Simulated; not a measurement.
# How the vibrations of MnPt change with volume

The calculation used DFT PBEsol, scalar-relativistic, plane waves, PAW. Settings: 420 eV plane-wave cutoff, Γ-centred 14×14×12 mesh, Gaussian smearing of 0.20 eV. Collinear spin, site moments 3.7, 0.4 μB. Phonons by linear response, acoustic sum rule imposed.

The cell, relaxed at this level:
Space group P4/mmm (No. 123). a = 2.869 Å, b = 2.869 Å, c = 3.496 Å, α = 90.00°, β = 90.00°, γ = 90.00°
| atom | site | symmetry | x | y | z |
| --- | --- | --- | --- | --- | --- |
| Mn | 1a | 4/mmm | 0.0000 | 0.0000 | 0.0000 |
| Pt | 1d | 4/mmm | 0.5000 | 0.5000 | 0.5000 |

In a metal, frequencies depend on the k mesh and the smearing, soft modes most. Spin–orbit coupling is left out, which matters for heavy elements.

Cells at 0.98 and 1.02 times the equilibrium volume were relaxed in shape and atoms as far as symmetry leaves them free; γ = −d ln ν / d ln V, modes matched by rank.

Task: Give the optical frequencies at Γ (cm⁻¹) at the three volumes and the mode Grüneisen parameters.

Result:
| 0.98 V | V | 1.02 V | γ | degeneracy |
| --- | --- | --- | --- | --- |
| 189 | 182 | 175 | 1.92 | 2 |
| 239 | 227 | 216 | 2.45 | 1 |

Task: What pressures hold the two strained cells, and what bulk modulus follows?

Result: 3.55 GPa at 0.98 V and -3.33 GPa at 1.02 V, so B = −dP/d ln V ≈ 172 GPa.

Wall-clock times, where recorded: PBEsol cell relaxation (2 atoms), 67 s; PBEsol fixed-volume relaxation (2 runs, 2 atoms), 93 to 95 s each; PBEsol phonon run (3 runs), 2.6 to 4.2 min each. They ran on one thread of Arm Neoverse V1 or Intel Xeon 6975P-C (Granite Rapids). Each time covers all that its run computed. The hosts were shared, and the program was a development build.
